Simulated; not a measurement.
PtSb$_{2}$:
```xyz
6
Lattice="6.7201 0.0000 0.0000 0.0000 6.7201 0.0000 0.0000 0.0000 26.0000" Properties=species:S:1:pos:R:3 pbc="T T F"
Pt     0.0000     0.0000    13.0000
Pt     3.3600     3.3600    13.0000
Sb     0.9628     4.3229    13.0000
Sb     5.7573     2.3972    13.0000
Sb     4.3229     5.7573    13.0000
Sb     2.3972     0.9628    13.0000
```
Free-standing layer in the xy plane with vacuum along z and no interaction between images.

Relaxed with PBE. Special points in fractions of this cell's reciprocal vectors: M (0.500, 0.500, 0.000); Γ (0.000, 0.000, 0.000); X (0.000, 0.500, 0.000).

### Question
List the band energies nearest the Fermi level at these points for the unnamed program at the PBE with spin–orbit coupling level (PAW).

### Answer
In eV from the Fermi level; about four levels below and three above (degenerate sets whole), none deeper than 8.9 eV; points with the same levels are listed once.

```tsv
k	below	above
M	-0.01 -0.01 -0.01 -0.01	0.34 0.34 0.34 0.34
Γ	-1.60 -1.60 -0.43 -0.43	0.85 0.85 1.67 1.67
X	-0.79 -0.79 -0.79 -0.79	1.14 1.14 1.14 1.14
```

Space group P4/mbm (planar pentagonal (Cairo)-type). The layer was typed in or built on a layer type; whether it exists free-standing was not checked. It is flat by the symmetry kept. Symmetry was held in the PBE relaxation; whether a distortion lowers the energy is not shown. The run is not spin-polarised.

Potentials: the later of the program's two PAW sets.
